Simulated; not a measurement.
Cu2Se in space group F-43m (No. 216; Cu on 4c, Cu on 4b, Se on 4a), the unnamed program at the r²SCAN level (PAW), all energies at zero smearing, with the estimated change up to a 700 eV cutoff added, with one set of potentials and settings (totals compare only within such a set). Cell of 3 atoms (2 Cu, 1 Se): -18740.609 eV.

```tsv
element	reference phase	E (eV/atom)
Cu	Fm-3m, 1 atoms in the cell	-6631.2396
Se	P3_121, 3 atoms in the cell	-5478.1269
```

Formation energy per atom, worked out: (-18740.609 − 2×(-6631.2396) − 1×(-5478.1269))/3 = -0.001 eV/atom (0 kJ per mol of atoms), at 0 K, without zero-point energy or fitted corrections.

The workflow started from an entry of the Crystallography Open Database (COD). Whether it is the stable phase at ambient conditions was not checked. Symmetry was held in the r²SCAN relaxation. At this level the phase is mechanically unstable. No spin polarisation was allowed. The references are the lowest solids computed at this level, not always the standard phases.

Potentials: the later of the program's two PAW sets.
